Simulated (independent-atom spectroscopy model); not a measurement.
Simulated: angle-resolved photoelectron peak ratio of a uniform film on a substrate, with effective attenuation lengths from TPP-2M inelastic mean free paths (nominal band gaps) corrected for elastic scattering by the single-scattering albedo, Dirac-Hartree-Slater cross sections, magic-angle geometry in the dipole approximation. Angles are from the surface normal. Film NiO (6.37 g/cm³) on Si (2.33 g/cm³), photon energy 1253.6 eV, peaks Ni 2p3/2 (film) and Si 2s (substrate).

Attenuation lengths: 0.721 nm for the film peak in the film, 1.66 nm for the substrate peak in the film and 2.33 nm in the substrate.

Question: The model is R = R∞·[1 − exp(−d/(L_f cos θ))]/exp(−d/(L_s cos θ)), with L_f and L_s the lengths of the film and substrate peaks in the film, and R∞ = 5.021 the ratio of the two bulk signals. How thick is the film?

```
emission angle (°)  film/substrate ratio
                 0                  24.9
                10                  25.6
                20                  27.8
                30                  32.4
                40                  41.7
                45                  49.8
                50                  62.9
                55                  85.5
```

Answer: d = 2.7 nm. At normal emission 1 − exp(−d/L_f) = 0.976 and exp(−d/L_s) = 0.197, which gives R ≈ 24.9.
